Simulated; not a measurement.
ZnPd:
```
ZnPd
1.0
    2.90098     0.00000     0.00000
    0.00000     2.90098     0.00000
    0.00000     0.00000     3.42949
Zn Pd
1 1
Direct
  0.50000   0.50000   0.50000
  0.00000   0.00000   0.00000
```

Relaxed with PBE. Special points in fractions of this cell's reciprocal vectors: Γ (0.000, 0.000, 0.000); X (0.000, 0.500, 0.000); M (0.500, 0.500, 0.000); Z (0.000, 0.000, 0.500); R (0.000, 0.500, 0.500); A (0.500, 0.500, 0.500).

### Question
List the band energies nearest the Fermi level at these points for plane-wave PAW PBE.

### Answer
In eV from the Fermi level; about four levels below and three above (degenerate sets whole), none deeper than 8.9 eV; points with the same levels are listed once.

```tsv
k	below	above
Γ	-3.68 -1.90 -1.90 -1.55	3.36 8.28 8.28
X	-3.87 -3.79 -2.74 -2.00	0.45 9.96 10.53
M	-2.59 -2.59 -0.81 -0.24 -0.24	4.46 5.69 9.85
Z	-2.62 -2.62 -1.62 -1.58	12.53 12.85 12.85
R	-1.99 -1.51 -1.51 -0.91	3.20 4.09 13.47
A	-4.67 -4.67 -1.60 -0.80	2.83 5.52 5.52
```

Space group P4/mmm (L1₀ or tetragonal B2). The workflow started from an entry of the Crystallography Open Database (COD). Its standing as an ambient phase is unchecked. Symmetry was held in the PBE relaxation; its stability against distortions is not shown here. No spin polarisation was allowed. Spin–orbit coupling is left out wherever it is not named.

Potentials: the later of the program's two PAW sets.
